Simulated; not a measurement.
MoN:
```cif
data_Mo8N8
_chemical_formula_sum 'Mo8 N8'
_space_group_name_H-M_alt 'P 1'
_space_group_IT_number 1
_cell_length_a 5.75014
_cell_length_b 5.75014
_cell_length_c 5.65541
_cell_angle_alpha 90.000
_cell_angle_beta 90.000
_cell_angle_gamma 120.000
loop_
_space_group_symop_operation_xyz
  'x, y, z'
loop_
_atom_site_label
_atom_site_type_symbol
_atom_site_fract_x
_atom_site_fract_y
_atom_site_fract_z
_atom_site_occupancy
Mo1 Mo 0.51167 0.48833 0.49275 1
Mo2 Mo 0.02334 0.51167 0.99275 1
Mo3 Mo 0.51167 0.02334 0.49275 1
Mo4 Mo 0.48833 0.51167 0.99275 1
Mo5 Mo 0.97666 0.48833 0.49275 1
Mo6 Mo 0.48833 0.97666 0.99275 1
Mo7 Mo 0.00000 0.00000 0.48499 1
Mo8 Mo 0.00000 0.00000 0.98499 1
N1 N 0.83348 0.16652 0.74755 1
N2 N 0.66695 0.83348 0.24755 1
N3 N 0.83348 0.66695 0.74755 1
N4 N 0.16652 0.83348 0.24755 1
N5 N 0.33305 0.16652 0.74755 1
N6 N 0.16652 0.33305 0.24755 1
N7 N 0.66667 0.33333 0.22110 1
N8 N 0.33333 0.66667 0.72110 1
```

Relaxed with PBE.

Which orbitals make up the states near the Fermi level in DFT-PBE with PAW potentials?

Within 0.5 eV of the Fermi level: Mo 4d 79 %, N 2p 17 %. Projections are on Löwdin-orthogonalised atomic valence shells; empty p or d shells of many metals are not among them.

Tabulate the density of states.

States/eV per cell of 16 atoms, in 0.25 eV bins, energy from the Fermi level.

```tsv
E (eV)	total	Mo 4d	N 2p	N 2s
-7.85	7.37	2.77	3.93	0.06
-7.60	11.93	4.60	6.37	0.10
-7.35	13.23	4.98	7.19	0.12
-7.10	11.12	4.04	6.12	0.14
-6.85	10.81	4.01	6.04	0.14
-6.60	9.67	3.58	5.53	0.13
-6.35	10.81	3.90	6.29	0.18
-6.10	9.03	3.25	5.29	0.15
-5.85	11.41	4.13	6.68	0.18
-5.60	14.44	5.38	8.42	0.15
-5.35	14.50	5.55	8.38	0.11
-5.10	14.43	5.17	8.65	0.14
-4.85	11.30	4.27	6.58	0.09
-4.60	10.36	3.44	6.49	0.09
-4.35	9.39	3.04	5.95	0.09
-4.10	7.69	3.02	4.38	0.06
-3.85	3.48	1.75	1.60	0.03
-3.60	2.28	1.06	1.12	0.03
-3.35	5.98	2.96	2.80	0.05
-3.10	6.08	3.60	2.25	0.05
-2.85	6.47	4.48	1.73	0.05
-2.60	7.98	5.83	1.85	0.05
-2.35	9.28	7.29	1.67	0.05
-2.10	9.96	8.24	1.40	0.05
-1.85	7.43	6.33	0.90	0.04
-1.60	4.35	3.73	0.51	0.03
-1.35	4.84	4.24	0.49	0.03
-1.10	6.29	5.45	0.70	0.05
-0.85	5.68	4.80	0.74	0.05
-0.60	7.26	5.78	1.27	0.07
-0.35	8.13	6.50	1.40	0.06
-0.10	6.67	5.22	1.19	0.06
0.15	5.82	4.54	1.02	0.07
0.40	6.09	4.81	1.01	0.08
0.65	7.13	5.82	1.01	0.10
0.90	8.89	7.34	1.20	0.12
1.15	10.33	8.37	1.52	0.16
1.40	9.94	8.13	1.38	0.17
1.65	11.06	9.07	1.45	0.25
1.90	12.99	10.43	1.74	0.47
2.15	15.48	12.21	1.99	0.85
2.40	17.20	13.63	2.40	0.71
2.65	15.56	12.13	2.26	0.76
2.90	12.78	9.54	2.07	0.81
3.15	9.10	5.91	1.75	1.08
3.40	7.10	4.23	1.62	0.93
3.65	9.97	5.67	2.60	1.26
3.90	8.58	4.82	2.47	0.93
4.15	7.36	4.07	2.35	0.64
4.40	8.45	4.62	2.87	0.61
4.65	8.03	4.29	2.87	0.48
```

Space group P6_3mc. The workflow started from a Materials Project entry (that database holds measured and hypothetical structures alike); the Crystallography Open Database files this formula in space group No. 186, but the cells were not matched. Whether it is the stable phase at ambient conditions was not checked. The cell was relaxed with PBE under the symmetry of its start; whether a distortion lowers the energy is not shown. No spin polarisation was allowed. Scalar-relativistic: spin–orbit coupling is off unless named, which matters more the heavier the elements.

Potentials: the later of the program's two PAW sets.
